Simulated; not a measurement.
Free-standing sheets of Bi2Se3, quintuple layer layer and PtS2, 1T layer are relaxed with LDA (plane waves, PAW). Aligned at the vacuum level, what band offsets and what type of junction result?

Bi2Se3: VBM -6.09, CBM -5.30 eV; PtS2: VBM -6.53, CBM -4.77 eV. Valence offset 0.44 eV (Bi2Se3 higher), conduction offset 0.53 eV (Bi2Se3 lower): type I (straddling).

Mismatch of the primitive lattice constants: 4.078 against 3.513 Å, 16.1 %.

Natural alignment of Kohn–Sham levels: no interface dipole, strain or quasiparticle shift.

All cells were relaxed under the symmetry of their starts (and spin orders); stability against distortions was not tested throughout. Rows with no word on spin ran without spin polarisation. Spin–orbit coupling is left out wherever it is not named.

Potentials: the later of the program's two PAW sets.

Edges and masses are those of Kohn–Sham bands, whose gap is no quasiparticle gap.
